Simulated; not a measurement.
Energy ranking of ZrInS3 structures

All numbers below come from an electronic-structure code, DFT PBE, scalar-relativistic, plane waves, PAW. Settings: cutoff 420 eV, Γ-centred meshes spaced at most about 0.3 Å⁻¹, and about 0.25 Å⁻¹ or finer for metals (2π included), Gaussian smearing. Spin is collinear in cells that carry moments; the others ran without spin or lost their moments.

Formation energies are uncorrected and refer to the elements' standard structures at the same level.

All energies are static (0 K, no zero-point motion). Only the structures computed here compete, so a lower one can exist. No dispersion correction is applied, so the spacing and binding between layers, chains or molecules are poorly described (P4mm at 23.5 Å³/atom, P4/mmm), and this can change margins and order among such cells. In Pm-3m at 25.5 Å³/atom, P4mm at 23.5 Å³/atom, P4/mmm, P6/mmm an odd number of electrons in the primitive cell allows no gap without spin; a larger cell or a magnetic state could open one. A magnetic state wasn't ruled out in cells without spin, among them Pm-3m at 25.5 Å³/atom, P4mm at 23.5 Å³/atom, P4/mmm, P6/mmm. The reference form of S is held partly by dispersion forces, which this level lacks. The magnetic state reached may not be the lowest.

Invented guesses were relaxed alike, and ends that match in structure, energy and magnetic state were merged. ΔE counts from the first row. Coordination counts S atoms around In and Zr (those within 1.25 times the shortest such distance or 1.15 times the sum of covalent radii; the shortest distance is added where it is long for a bond). The ends were matched against large subsets of the Crystallography Open Database and the Materials Project, so a missing match doesn't prove that a structure is unreported.

| # | reached from | type and space group | atoms | Å³/atom | coordination | ΔE (meV/atom) | gap on mesh (eV) | moments | in databases |
| --- | --- | --- | --- | --- | --- | --- | --- | --- | --- |
| 1 | NaMgF3 type (Pm-3m) | cubic perovskite, Pm-3m (No. 221) | 5 | 25.5 | Zr 6, In 12 from 3.6 Å | 0 | 0.00 | none | no match |
| 2 | NdBPt3 type (P4mm) | P4mm (No. 99) | 5 | 25.2 | Zr 4, In 5 | 152 | 0.00 | parallel, 0.4 μB | no match |
| 3 | random cell | P4mm (No. 99) | 5 | 23.5 | Zr 8, In 8 from 3.7 Å | 173 | 0.00 | none | no match |
| 4 | random cell | P4/mmm (No. 123) | 5 | 26.3 | Zr 8, In 4 | 206 | 0.00 | none | no match |
| 5 | random cell | P6/mmm (No. 191) | 5 | 29.4 | Zr 6, In 12 from 4.0 Å | 641 | 0.00 | none | no match |
| 6 | Pr3AlN type (Pm-3m) | cubic perovskite, Pm-3m (No. 221) | 5 | 23.5 | Zr 12 from 3.5 Å, In 6 | 947 | 0.00 | parallel, 1.0 μB | no match |

The lowest: Space group Pm-3m (No. 221), cubic, a = 5.032 Å. Around Zr lie 6 S at 2.52 Å; In has 12 S at 3.56 Å (long contacts); S is surrounded by 2 Zr at 2.52 Å, 4 In at 3.56 Å and 8 S at 3.56 Å. Its energy over the elements is −0.79 eV/atom. It lies below the elements, which doesn't yet make it stable against other compounds or structures. An observed structure of this formula, if there is one, may be missing.

```cif
data_structure
_symmetry_space_group_name_H-M 'Pm-3m'
_symmetry_Int_Tables_number 221
_cell_length_a 5.0322
_cell_length_b 5.0322
_cell_length_c 5.0322
_cell_angle_alpha 90.000
_cell_angle_beta 90.000
_cell_angle_gamma 90.000
_cell_volume 127.43
loop_
_atom_site_label
_atom_site_type_symbol
_atom_site_symmetry_multiplicity
_atom_site_Wyckoff_symbol
_atom_site_fract_x
_atom_site_fract_y
_atom_site_fract_z
_atom_site_occupancy
Zr1 Zr 1 b 0.50000 0.50000 0.50000 1
In1 In 1 a 0.00000 0.00000 0.00000 1
S1 S 3 c 0.50000 0.50000 0.00000 1
```

The second: Space group P4mm (No. 99), tetragonal, a = 4.433 Å, c = 6.421 Å. Zr is surrounded by 4 S at 2.59 Å; around In lie 1 S at 2.44 Å and 4 S at 2.60 Å; S on a site of symmetry 4mm is surrounded by 1 In at 2.44 Å; S on a site of symmetry 2mm is surrounded by 2 Zr at 2.59 Å and 2 In at 2.60 Å. Counting S atoms around In and Zr, the first has Zr 6, In 12 from 3.6 Å and the second has Zr 4, In 5. Cells relaxed within their symmetry can be saddle points. Some structure types and database cells were kept out of the candidates from the start, so a known form may be missing.
